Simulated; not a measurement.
Input file for the program:

Input:
```yaml
crystal:
  lattice:
    - [5.8594975834, 0.0, 0.0]
    - [0.0, 6.8151672767, 0.0]
    - [0.0, 0.0, 5.4267781914]
  atoms:
    - { symbol: Mg, position: [0.5829624178, 0.8754379338, 0.9930569596] }
    - { symbol: Mg, position: [0.4170375822, 0.1245620662, 0.4930569596] }
    - { symbol: Mg, position: [0.9170375822, 0.3754379338, 0.4930569596] }
    - { symbol: Mg, position: [0.0829624178, 0.6245620662, 0.9930569596] }
    - { symbol: Sn, position: [0.5839271344, 0.3743071533, 0.9957213966] }
    - { symbol: Sn, position: [0.4160728656, 0.6256928467, 0.4957213966] }
    - { symbol: Sn, position: [0.9160728656, 0.8743071533, 0.4957213966] }
    - { symbol: Sn, position: [0.0839271344, 0.1256928467, 0.9957213966] }
    - { symbol: N, position: [0.5792822816, 0.3774616825, 0.3756657813] }
    - { symbol: N, position: [0.4207177185, 0.6225383175, 0.8756657813] }
    - { symbol: N, position: [0.9207177184, 0.8774616825, 0.8756657813] }
    - { symbol: N, position: [0.0792822815, 0.1225383175, 0.3756657813] }
    - { symbol: N, position: [0.5843499504, 0.8729509773, 0.3765558625] }
    - { symbol: N, position: [0.4156500496, 0.1270490227, 0.8765558625] }
    - { symbol: N, position: [0.9156500496, 0.3729509773, 0.8765558625] }
    - { symbol: N, position: [0.0843499504, 0.6270490227, 0.3765558625] }
kpoints:
  mp_grid: { grid: [5, 4, 5] }
hamiltonian:
  xc: lda
  pseudopotentials: { kind: paw }
scf:
  occupations: { method: fixed }
elastic: { mode: relaxed_ion, stencil: two_point, amplitude: 0.005, f_tol: 0.0005 }
output: { polarization: {} }
```

Output (shortened):

```
Pseudopotential: Mg, paw, valence charge 10
Pseudopotential: Sn, paw, valence charge 14
Pseudopotential: N, paw, valence charge 5
Functional definition: SPW92
Crystal: 16 atoms, lattice volume = 216.710 Å³
Basis set: ecut = 420 eV, 4255 PW (Γ)
Bands: 84, of which v1, the nominal top of the filled ones, is band 68 counted from 1 (67 counted from 0)
Symmetry: 4 space group operations
Space group: Pna21 (ITA 33), of the structure as read, at distance tolerance 6.0e-5 Å
k-points: 27 of 100 (time reversal used)
SCF 1 converged in 12 iterations: F = -34122.814795 eV  dr2 = 5.72e-14
Crystal: 16 atoms, lattice volume = 215.626 Å³
Basis set: ecut = 420 eV, 4239 PW (Γ)
SCF 2 converged in 12 iterations: F = -34122.809687 eV  dr2 = 1.46e-14
relax step   1: F+E_penalty+E_count = -34122.80968745 eV  Δ(F+E_penalty+E_count) = +0.000e0 eV  max|allowed force component| = 8.652e-2 eV/Å  Δτ_max = 0.0000 Å  (12 SCF iters, accepted)
Crystal: 16 atoms, lattice volume = 215.626 Å³
SCF 3 converged in 10 iterations: F = -34122.810847 eV  dr2 = 1.06e-14
relax step   2: F+E_penalty+E_count = -34122.81084717 eV  Δ(F+E_penalty+E_count) = -1.160e-3 eV  max|allowed force component| = 2.900e-2 eV/Å  Δτ_max = 0.0037 Å  (10 SCF iters, accepted)
Crystal: 16 atoms, lattice volume = 215.626 Å³
SCF 4 converged in 9 iterations: F = -34122.811145 eV  dr2 = 6.67e-14
relax step   3: F+E_penalty+E_count = -34122.81114450 eV  Δ(F+E_penalty+E_count) = -2.973e-4 eV  max|allowed force component| = 4.713e-3 eV/Å  Δτ_max = 0.0020 Å  (9 SCF iters, accepted)
Crystal: 16 atoms, lattice volume = 215.626 Å³
SCF 5 converged in 9 iterations: F = -34122.811150 eV  dr2 = 1.19e-14
relax step   4: F+E_penalty+E_count = -34122.81114959 eV  Δ(F+E_penalty+E_count) = -5.090e-6 eV  max|allowed force component| = 2.822e-3 eV/Å  Δτ_max = 0.0009 Å  (9 SCF iters, accepted)
Crystal: 16 atoms, lattice volume = 215.626 Å³
SCF 6 converged in 9 iterations: F = -34122.811155 eV  dr2 = 5.49e-15
relax step   5: F+E_penalty+E_count = -34122.81115497 eV  Δ(F+E_penalty+E_count) = -5.380e-6 eV  max|allowed force component| = 1.636e-4 eV/Å  Δτ_max = 0.0004 Å  (9 SCF iters, accepted)
Crystal: 16 atoms, lattice volume = 215.626 Å³
SCF 7 converged in 2 iterations: F = -34122.811155 eV  dr2 = 1.91e-15
Crystal: 16 atoms, lattice volume = 217.794 Å³
Basis set: ecut = 420 eV, 4279 PW (Γ)
SCF 8 converged in 12 iterations: F = -34122.809546 eV  dr2 = 1.78e-14
relax step   1: F+E_penalty+E_count = -34122.80954577 eV  Δ(F+E_penalty+E_count) = +0.000e0 eV  max|allowed force component| = 8.064e-2 eV/Å  Δτ_max = 0.0000 Å  (12 SCF iters, accepted)
Crystal: 16 atoms, lattice volume = 217.794 Å³
SCF 9 converged in 10 iterations: F = -34122.810618 eV  dr2 = 3.76e-14
relax step   2: F+E_penalty+E_count = -34122.81061750 eV  Δ(F+E_penalty+E_count) = -1.072e-3 eV  max|allowed force component| = 2.726e-2 eV/Å  Δτ_max = 0.0037 Å  (10 SCF iters, accepted)
Crystal: 16 atoms, lattice volume = 217.794 Å³
SCF 10 converged in 10 iterations: F = -34122.810888 eV  dr2 = 8.85e-15
relax step   3: F+E_penalty+E_count = -34122.81088782 eV  Δ(F+E_penalty+E_count) = -2.703e-4 eV  max|allowed force component| = 4.546e-3 eV/Å  Δτ_max = 0.0019 Å  (10 SCF iters, accepted)
Crystal: 16 atoms, lattice volume = 217.794 Å³
[...]
Crystal: 16 atoms, lattice volume = 216.709 Å³
SCF 73 converged in 8 iterations: F = -34122.813940 eV  dr2 = 5.19e-14
relax step   5: F+E_penalty+E_count = -34122.81394019 eV  Δ(F+E_penalty+E_count) = -3.188e-7 eV  max|allowed force component| = 2.426e-4 eV/Å  Δτ_max = 0.0001 Å  (8 SCF iters, accepted)
Crystal: 16 atoms, lattice volume = 216.709 Å³
SCF 74 converged in 2 iterations: F = -34122.813940 eV  dr2 = 8.59e-15
SCF converged after 12 iterations
Free energy (F): -34122.814795 eV
Harris-Foulkes:  -34122.814795 eV  (|F-HF|=7.28e-12)
Internal energy: -34122.814795 eV  (E = F + TS)
E sigma→0 (E₀):  -34122.814795 eV
Fermi energy:    8.405842 eV
--- Per-component energies (eV) ---
  E_band       = -1518.531046
  E_kinetic    = 2110.537419
  E_local      = -10879.349457  (includes V_loc(G=0)·N_el)
  E_nonlocal   = 656.603305
  E_hartree    = 4738.429288
  E_xc         = -2104.413057
  E_vxc        = -1151.260718  (∫ρ·V_xc dr)
  E_paw        = -18033.413308  (= ΣΔE_a)
  E_vpaw       = -1731.920904  (= ΣTr[D̂ρ^β])
  E_aug_tail   = 0.000733  (compensation charges beyond the density's cutoff)
  E_ewald      = -10614.151580
  E_core_change = 2.941863  (= ΣΔE_core)
  E_smearing   =  0.000000  (= −TS)
  E_closure    = 0.000000  (closes the sum)
  Σ components = -34122.814795   (vs F -34122.814795, Δ=0.00e0)
--- Forces (eV/Å), atoms counted from 1 ---
  atom   1  Mg    -0.00015554     0.00007580     0.00032694
  atom   2  Mg     0.00015554    -0.00007580     0.00032694
  atom   3  Mg     0.00015554     0.00007580     0.00032694
  atom   4  Mg    -0.00015554    -0.00007580     0.00032694
  atom   5  Sn    -0.00002566    -0.00011735    -0.00031321
  atom   6  Sn     0.00002566     0.00011735    -0.00031321
  atom   7  Sn     0.00002566    -0.00011735    -0.00031321
  atom   8  Sn    -0.00002566     0.00011735    -0.00031321
  atom   9  N      0.00001243    -0.00002773     0.00010579
  atom  10  N     -0.00001243     0.00002773     0.00010579
  atom  11  N     -0.00001243    -0.00002773     0.00010579
  atom  12  N      0.00001243     0.00002773     0.00010579
  atom  13  N     -0.00007198    -0.00018212    -0.00011652
  atom  14  N      0.00007198     0.00018212    -0.00011652
  atom  15  N      0.00007198    -0.00018212    -0.00011652
  atom  16  N     -0.00007198     0.00018212    -0.00011652
  max |Σ_I F_I| component: 1.20e-5 eV/Å
--- Stress (GPa, compression-positive) ---
       -0.001155       0.000000       0.000000
        0.000000      -0.002775       0.000000
        0.000000       0.000000       0.000034
  P = ⅓ Tr σ = -0.0013 GPa (-0.013 kbar)
--- Band table (eV; the first three rows and the last of 27) ---
  k-point 0: bands = ["-63.7368", "-63.7362", "-63.7361", "-63.7356", "-31.1840", "-31.1839", "-31.1810", "-31.1796", "-31.1761", "-31.1738", "-31.1725", "-31.1710", "-31.1680", "-31.1661", "-31.1648", "-31.1631", "-11.9715", "-11.9713", "-11.9591", …
  k-point 1: bands = ["-63.7367", "-63.7362", "-63.7362", "-63.7357", "-31.1837", "-31.1834", "-31.1812", "-31.1793", "-31.1772", "-31.1748", "-31.1724", "-31.1713", "-31.1672", "-31.1654", "-31.1649", "-31.1632", "-11.9698", "-11.9604", "-11.9593", …
  k-point 2: bands = ["-63.7365", "-63.7363", "-63.7360", "-63.7358", "-31.1828", "-31.1819", "-31.1818", "-31.1796", "-31.1784", "-31.1767", "-31.1721", "-31.1718", "-31.1660", "-31.1652", "-31.1643", "-31.1635", "-11.9652", "-11.9610", "-11.9396", …
  k-point 26: bands = ["-63.7363", "-63.7363", "-63.7361", "-63.7361", "-31.1824", "-31.1814", "-31.1807", "-31.1791", "-31.1772", "-31.1771", "-31.1750", "-31.1743", "-31.1649", "-31.1645", "-31.1640", "-31.1637", "-11.9777", "-11.9723", "-11.9540", …
--- Elastic constants: 6 strain directions × 2 members + reference (group order 4) ---
  dense FFT box of the reference and of every strained cell: 40×48×40
  strains applied: 11, 22, 33, 23, 13, 12; error gains …
  C = ∂σ_k/∂η_j (tension-positive GPa; Voigt order 11 22 33 23 13 12):
       233.789    104.619     84.839      0.000      0.000      0.000
       104.642    219.423     85.884      0.000      0.000      0.000
        84.841     85.844    218.826      0.000      0.000      0.000
         0.000      0.000      0.000     62.501      0.000      0.000
         0.000      0.000      0.000      0.000     57.790      0.000
         0.000      0.000      0.000      0.000      0.000     65.813
  reference stress σ⁰ (GPa):      0.001      0.003      0.000      0.000      0.000      0.000
  moduli (Voigt/Reuss/Hill, GPa): K = 135.86/135.41/135.63   G = 63.67/63.28/63.47   E = 164.72   ν = 0.298
  mechanically stable: yes (min eigenvalue of sym C = 57.79 GPa)
  e, the proper piezoelectric tensor (elastic.mode: relaxed_ion; C/m²; rows x y z; Voigt order 11 22 33 23 13 12):
       0.00000    0.00000    0.00000    0.00000   -0.42861    0.00000
       0.00000    0.00000    0.00000   -0.38374    0.00000    0.00000
      -0.57512   -0.62941    1.40728    0.00000    0.00000    0.00000
  ±, each entry's uncertainty from the finite density of the strings (C/m²), an estimate: the size of the correction for it that the entry includes:
       0.00000    0.00000    0.00000    0.00000    0.00217    0.00000
       0.00000    0.00000    0.00000    0.00209    0.00000    0.00000
       0.00179    0.00176    0.00618    0.00000    0.00000    0.00000
  strain η (Voigt 11):  stress-route row diagonal C_11 = 233.79 GPa, energy-path curvature d²(F+E_count+ΔE)/dδ²/Ω₀ = 233.49 GPa
         δ    σ_11 (GPa)             F (eV)   n_scf  n_hpsi   n_pw
    -5.000e-3      -1.1739      -34122.8111550       2   16522   4239   relax 5 steps, max|allowed force component| 1.64e-4 eV/Å
     5.000e-3       1.1640      -34122.8108990       2   16311   4281   relax 4 steps, max|allowed force component| 3.11e-4 eV/Å
  strain η (Voigt 22):  stress-route row diagonal C_22 = 219.42 GPa, energy-path curvature d²(F+E_count+ΔE)/dδ²/Ω₀ = 219.98 GPa
         δ    σ_22 (GPa)             F (eV)   n_scf  n_hpsi   n_pw
    -5.000e-3      -1.1058      -34122.8111724       2   16523   4231   relax 6 steps, max|allowed force component| 3.20e-5 eV/Å
     5.000e-3       1.0884      -34122.8112322       2   16487   4283   relax 6 steps, max|allowed force component| 1.72e-5 eV/Å
  strain η (Voigt 33):  stress-route row diagonal C_33 = 218.83 GPa, energy-path curvature d²(F+E_count+ΔE)/dδ²/Ω₀ = 218.92 GPa
         δ    σ_33 (GPa)             F (eV)   n_scf  n_hpsi   n_pw
    -5.000e-3      -1.0928      -34122.8109916       2   16449   4239   relax 5 steps, max|allowed force component| 2.40e-4 eV/Å
     5.000e-3       1.0955      -34122.8111256       2   16469   4290   relax 5 steps, max|allowed force component| 1.70e-4 eV/Å
  strain η (Voigt 23):  stress-route row diagonal C_44 = 62.50 GPa, energy-path curvature d²(F+E_count+ΔE)/dδ²/Ω₀ = 62.48 GPa
         δ    σ_23 (GPa)             F (eV)   n_scf  n_hpsi   n_pw
    -5.000e-3      -0.3125      -34122.8138764       2   20035   4260   relax 5 steps, max|allowed force component| 7.40e-5 eV/Å
     5.000e-3       0.3125      -34122.8138764       2   20073   4260   relax 5 steps, max|allowed force component| 7.40e-5 eV/Å
  strain η (Voigt 13):  stress-route row diagonal C_55 = 57.79 GPa, energy-path curvature d²(F+E_count+ΔE)/dδ²/Ω₀ = 57.83 GPa
         δ    σ_13 (GPa)             F (eV)   n_scf  n_hpsi   n_pw
    -5.000e-3      -0.2889      -34122.8138933       2   23735   4265   relax 5 steps, max|allowed force component| 9.15e-5 eV/Å
     5.000e-3       0.2889      -34122.8138933       2   23687   4265   relax 5 steps, max|allowed force component| 9.15e-5 eV/Å
  strain η (Voigt 12):  stress-route row diagonal C_66 = 65.81 GPa, energy-path curvature d²(F+E_count+ΔE)/dδ²/Ω₀ = 65.87 GPa
         δ    σ_12 (GPa)             F (eV)   n_scf  n_hpsi   n_pw
    -5.000e-3      -0.3291      -34122.8139402       2   20113   4258   relax 5 steps, max|allowed force component| 2.43e-4 eV/Å
     5.000e-3       0.3291      -34122.8139402       2   19884   4258   relax 5 steps, max|allowed force component| 2.43e-4 eV/Å
--- Formal polarisation (Berry phase): one branch of a lattice of values; only differences between neighbouring runs are physical ---
  axis  mesh            electronic          ionic      p = total  spread (rad)  least overlap  resolved gap  δp at fixed H ≤   (phases in cycles; p mod 1 …
  b1    5×4×5           0.00000000    68.00000000    68.00000000      0.000000         0.8697        1.2554           2.2e-5
  b2    5×4×5           0.00000000    68.00000000    68.00000000      0.000000         0.8697        1.2554           2.0e-5
  b3    5×4×5           0.30927624    96.52710947    96.83638571      0.041038         0.8578        1.2554           2.2e-5
  quantum along a1:   0.02703843 e/Å² =    43.320335 µC/cm²
  quantum along a2:   0.03144833 e/Å² =    50.385775 µC/cm²
  quantum along a3:   0.02504166 e/Å² =    40.121161 µC/cm²
  P = (  1.83861298,   2.13848625,   2.42494377) e/Å² = ( 2945.782755,  3426.232702,  3885.188243) µC/cm²  (mod the quanta)
```

Cost: around 70 core-minutes (rough) on shared cores.

Space group Pna2_1. Symmetry was held in the LDA relaxation. Scalar-relativistic: spin–orbit coupling is off unless named, which matters more the heavier the elements.

Potentials: the later of the program's two PAW sets.

The program is a plane-wave DFT code.
